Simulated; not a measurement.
The following input was run with an electronic-structure code.

```yaml
crystal:
  lattice:
    - [5.0633280749, 0.0, 0.0]
    - [-2.5316640375, 4.3849707405, 0.0]
    - [0.0, 0.0, 8.1489176272]
  atoms:
    - { symbol: Ti, position: [0.3333333333, 0.6666666667, 0.0670685543] }
    - { symbol: Ti, position: [0.6666666667, 0.3333333333, 0.5670685543] }
    - { symbol: Ti, position: [0.3333333333, 0.6666666667, 0.4329314457] }
    - { symbol: Ti, position: [0.6666666667, 0.3333333333, 0.9329314457] }
    - { symbol: Zn, position: [0.0, 0.0, 0.0] }
    - { symbol: Zn, position: [0.0, 0.0, 0.5] }
    - { symbol: Zn, position: [0.8277300503, 0.6554601006, 0.25] }
    - { symbol: Zn, position: [0.1722699497, 0.8277300503, 0.75] }
    - { symbol: Zn, position: [0.3445398994, 0.1722699497, 0.25] }
    - { symbol: Zn, position: [0.1722699497, 0.3445398994, 0.75] }
    - { symbol: Zn, position: [0.8277300503, 0.1722699497, 0.25] }
    - { symbol: Zn, position: [0.6554601006, 0.8277300503, 0.75] }
basis:
  ecutwfc: 500
kpoints:
  mp_grid: { grid: [9, 9, 6] }
  band_path:
    path:
      - [[0.0, 0.0, 0.0], [0.5, 0.0, 0.0], [0.33333333, 0.33333333, 0.0], [0.0, 0.0, 0.0], [0.0, 0.0, 0.5], [0.5, 0.0, 0.5], [0.33333333, 0.33333333, 0.5], [0.0, 0.0, 0.5]]
      - [[0.5, 0.0, 0.5], [0.5, 0.0, 0.0]]
      - [[0.33333333, 0.33333333, 0.5], [0.33333333, 0.33333333, 0.0]]
    npoints: 10
hamiltonian:
  xc: r2scan
scf:
  occupations: { method: gaussian, width: 0.1 }
  n_extra_bands: 30
output:
  forces: true
  stress: true
  eigenvalues: true
  populations: true
  dos: { projected: true, de: 0.02, nscf_kmesh: { grid: [14, 14, 9] } }
  bader: false
```

Launched with
```bash
dft run input.yaml --threads 2 --pin off --max-ram 5120MiB --backend cpu --events-out ev --progress --plain --runs-dir out
```

All numbers below come from DFT r2SCAN, scalar-relativistic, plane waves, PAW.

From the run's log, abridged:

```
scf.n_extra_bands = 30 over 72 filled bands (N_el = 144.0): the run solves 102 bands
Pseudopotentials: kind: paw
Pseudopotential: Ti, paw, valence charge 12, recommended cutoff 500 eV (meta_gga)
Pseudopotential: Zn, paw, valence charge 12, recommended cutoff 500 eV (meta_gga)
Functional definition: r2SCAN
Crystal: 12 atoms, lattice volume = 180.927 Å³
Basis set: ecut = 500 eV, 4619 PW (Γ), exchange–correlation on 160×160×240 points (64 copies of the dense FFT grid, shifted against one another)
Bands: 102, of which v1, the nominal top of the filled ones, is band 72 counted from 1 (71 counted from 0)
Symmetry: 24 space group operations
Space group: P63/mmc (ITA 194), of the structure as read, at distance tolerance 5.7e-5 Å
k-points: 48 of 486
Initial density: superposition of atomic densities (neutral atoms: chi_scale 0, normalization atom), corrected by the library's trained network
Initial wavefunctions: pseudopotential atomic-orbital guess
Functional: x = r2scan, c = r2scan; τ floored in thin density (d = 2e-4 eV/Å³)
SCF iter   1: F=—  HF=-36625.734930 eV  |F-HF|=—  |Δ(HF+E_count)|=         —  Δρ=2.97e-2  dr2=2.08e0  dr2_τ=6.25e-2  ethr=1.77e-3  ⟨swp⟩=5.3  Hψ=20808  notcnv=0  defer=317
SCF iter   2: F=—  HF=-36625.496420 eV  |F-HF|=—  |Δ(HF+E_count)|=   2.39e-1  Δρ=5.50e-3  dr2=2.84e-2  dr2_τ=2.63e-2  ethr=1.45e-3  ⟨swp⟩=2.3  Hψ=8681  notcnv=0  defer=1025
SCF iter   3: F=—  HF=-36625.471807 eV  |F-HF|=—  |Δ(HF+E_count)|=   2.46e-2  Δρ=4.36e-3  dr2=3.39e-2  dr2_τ=7.72e-4  ethr=1.97e-5  ⟨swp⟩=2.0  Hψ=8833  notcnv=0  defer=1029
SCF iter   4: F=—  HF=-36625.468929 eV  |F-HF|=—  |Δ(HF+E_count)|=   2.88e-3  Δρ=1.11e-3  dr2=3.46e-3  dr2_τ=3.20e-4  ethr=1.97e-5  ⟨swp⟩=2.1  Hψ=7200  notcnv=0  defer=1029
SCF iter   5: F=—  HF=-36625.468914 eV  |F-HF|=—  |Δ(HF+E_count)|=   1.44e-5  Δρ=5.98e-4  dr2=3.06e-4  dr2_τ=3.45e-5  ethr=2.40e-6  ⟨swp⟩=2.0  Hψ=6582  notcnv=0  defer=1029
SCF iter   6: F=—  HF=-36625.469397 eV  |F-HF|=—  |Δ(HF+E_count)|=   4.83e-4  Δρ=1.78e-4  dr2=1.12e-4  dr2_τ=1.59e-6  ethr=2.13e-7  ⟨swp⟩=2.0  Hψ=6600  notcnv=0  defer=1029
SCF iter   7: F=—  HF=-36625.469407 eV  |F-HF|=—  |Δ(HF+E_count)|=   1.04e-5  Δρ=9.13e-5  dr2=8.70e-6  dr2_τ=1.50e-7  ethr=7.81e-8  ⟨swp⟩=2.0  Hψ=6369  notcnv=0  defer=1029
SCF iter   8: F=—  HF=-36625.469453 eV  |F-HF|=—  |Δ(HF+E_count)|=   4.57e-5  Δρ=3.36e-5  dr2=1.53e-6  dr2_τ=3.46e-8  ethr=6.04e-9  ⟨swp⟩=2.0  Hψ=6615  notcnv=0  defer=1029
SCF iter   9: F=—  HF=-36625.469453 eV  |F-HF|=—  |Δ(HF+E_count)|=   2.49e-8  Δρ=1.30e-5  dr2=2.39e-7  dr2_τ=6.81e-9  ethr=1.06e-9  ⟨swp⟩=2.0  Hψ=6638  notcnv=0  defer=1029
SCF iter  10: F=-36625.469453 eV  HF=-36625.469453 eV  |F-HF|=1.10e-8  |Δ(HF+E_count)|=   1.56e-7  Δρ=4.26e-6  dr2=2.56e-8  dr2_τ=8.94e-10  ethr=6.94e-11  ⟨swp⟩=11.4  Hψ=28653  notcnv=0
SCF 1 converged in 10 iterations: F = -36625.469453 eV  dr2 = 2.56e-8
SCF converged after 10 iterations
Free energy (F): -36625.469453 eV
Harris-Foulkes:  -36625.469453 eV  (|F-HF|=1.10e-8)
Internal energy: -36625.391201 eV  (E = F + TS)
E sigma→0 (E₀):  -36625.430327 eV
Entropy (-TS):   -0.078253 eV (-6.521 meV/atom)
Fermi energy:    12.214182 eV
--- Per-component energies (eV) ---
  E_band       = -228.962378
  E_kinetic    = 2130.248934
  E_local      = -15387.581170  (includes V_loc(G=0)·N_el)
  E_nonlocal   = 4918.722352
  E_hartree    = 6468.473150
  E_xc         = -1375.230598
  E_vxc        = -980.070780  (∫ρ·V_xc dr)
  E_paw        = -18972.893669  (= ΣΔE_a)
  E_vpaw       = -3910.609521  (= ΣTr[D̂ρ^β])
  E_aug_tail   = -0.000079  (compensation charges beyond the density's cutoff)
  E_vtau       = 63.378614  (kinetic-family band-sum trace: ∫τ·v_τ [+ j·A + Jᵃ·Aᵃ] dr)
  E_ewald      = -14404.655342
  E_core_change = -2.474778  (= ΣΔE_core)
  E_smearing   = -0.078253  (= −TS)
--- Forces (eV/Å), atoms counted from 1 ---
  atom   1  Ti     0.00000000     0.00000000    -0.00738274
  atom   2  Ti     0.00000000     0.00000000    -0.00738274
  atom   3  Ti     0.00000000     0.00000000     0.00738274
  atom   4  Ti     0.00000000     0.00000000     0.00738274
  atom   5  Zn     0.00000000     0.00000000     0.00000000
  atom   6  Zn     0.00000000     0.00000000     0.00000000
  atom   7  Zn     0.00000000     0.01685474     0.00000000
  atom   8  Zn    -0.01459663     0.00842737     0.00000000
  atom   9  Zn    -0.01459663    -0.00842737     0.00000000
  atom  10  Zn     0.00000000    -0.01685474     0.00000000
  atom  11  Zn     0.01459663    -0.00842737     0.00000000
  atom  12  Zn     0.01459663     0.00842737     0.00000000
--- Stress (GPa, compression-positive) ---
       -3.551158       0.000000       0.000000
        0.000000      -3.551158       0.000000
        0.000000       0.000000      -3.101165
  P = ⅓ Tr σ = -3.4012 GPa (-34.012 kbar)
--- Band table (eV; the first three rows and the last of 48) ---
  k-point 0: bands = ["-47.1863", "-47.1708", "-47.1598", "-47.1444", "-22.4276", "-22.4227", "-22.3976", "-22.3976", "-22.3814", "-22.3814", "-22.2932", "-22.2932", "-22.2860", "-22.2780", "-22.2772", "-22.2772", "2.1417", "3.1842", "3.8166", "3.8593", "4.0857", "4.0857", "4.1962", "4.1972", "4.1972", "4.3065", "4.3065", "4.3729", "4.4480", "4.4480", "4.4873", "4.6544", "4.6544", "4.7323", "4.7323", "4.9166", "4.9802", "4.9802", "5.0134", "5.0134", "5.0226", "5.1639", "5.2269", "5.2307", "5.2307", "5.2385", "5.2404", "5.2404", "5.2482", "5.2482", "5.2533", "5.2533", "5.4981", "5.4981", "5.5907", "5.5907", "5.7257", "5.7258", "5.8996", "9.3752", "10.0116", "10.0116", "10.0709", "10.4928", "1 ...
  k-point 1: bands = ["-47.1856", "-47.1729", "-47.1577", "-47.1450", "-22.4272", "-22.4229", "-22.3967", "-22.3967", "-22.3827", "-22.3827", "-22.2920", "-22.2920", "-22.2855", "-22.2785", "-22.2781", "-22.2781", "2.1991", "3.0995", "3.8504", "3.8784", "4.0906", "4.0906", "4.1676", "4.1823", "4.1823", "4.3280", "4.3280", "4.3478", "4.4512", "4.4512", "4.4937", "4.6338", "4.6338", "4.7029", "4.7029", "4.7822", "4.9344", "5.0063", "5.0063", "5.0468", "5.0468", "5.1329", "5.2277", "5.2299", "5.2299", "5.2375", "5.2375", "5.2377", "5.2381", "5.2381", "5.2509", "5.2509", "5.4999", "5.4999", "5.5804", "5.5804", "5.7257", "5.7258", "6.3432", "9.2789", "10.0453", "10.0453", "10.0975", "10.3305", "1 ...
  k-point 2: bands = ["-47.1837", "-47.1768", "-47.1538", "-47.1470", "-22.4261", "-22.4236", "-22.3940", "-22.3940", "-22.3859", "-22.3859", "-22.2887", "-22.2887", "-22.2842", "-22.2808", "-22.2808", "-22.2802", "2.3640", "2.8820", "3.9261", "3.9396", "4.0989", "4.1049", "4.1049", "4.1542", "4.1542", "4.2244", "4.3742", "4.3742", "4.4513", "4.4513", "4.5038", "4.5644", "4.6005", "4.6005", "4.6472", "4.6472", "4.9809", "5.0639", "5.0639", "5.0932", "5.1082", "5.1082", "5.2067", "5.2067", "5.2268", "5.2268", "5.2298", "5.2340", "5.2340", "5.2356", "5.2434", "5.2434", "5.5078", "5.5078", "5.5547", "5.5547", "5.7257", "5.7258", "7.1448", "8.8229", "10.1425", "10.1425", "10.1454", "10.1573", "1 ...
  k-point 47: bands = ["-47.1730", "-47.1730", "-47.1576", "-47.1576", "-22.4359", "-22.4359", "-22.4063", "-22.4063", "-22.3628", "-22.3628", "-22.3181", "-22.3181", "-22.2699", "-22.2699", "-22.2659", "-22.2659", "3.7432", "3.7432", "4.1902", "4.1902", "4.2403", "4.2403", "4.3871", "4.3871", "4.4420", "4.4420", "4.4656", "4.4656", "4.4857", "4.4857", "4.6638", "4.6638", "4.6920", "4.6920", "4.7380", "4.7380", "4.8199", "4.8199", "4.8602", "4.8602", "4.9730", "4.9730", "5.0552", "5.0552", "5.1141", "5.1141", "5.1194", "5.1194", "5.2352", "5.2352", "5.2511", "5.2511", "5.3173", "5.3173", "5.4733", "5.4733", "5.5507", "5.5507", "6.2520", "6.2520", "7.4968", "7.4968", "9.6285", "9.6285", "11.0 ...
--- Löwdin populations: 12 sites ---
  site symbol q [e]
     0     Ti     12.2347
     1     Ti     12.2347
     2     Ti     12.2347
     3     Ti     12.2347
     4     Zn     11.2190
     5     Zn     11.2190
     6     Zn     11.2349
     7     Zn     11.2349
     8     Zn     11.2349
     9     Zn     11.2349
    10     Zn     11.2349
    11     Zn     11.2349
  spilling = 0.036207 (of n_electrons = 144.000000)
```

The calculation finished and met its thresholds.

It took 2.9 min on 2 threads of Arm Neoverse V2, on a shared host, peak memory 2.1 GiB.

Spin polarisation was left out, and a magnetic state may lie lower.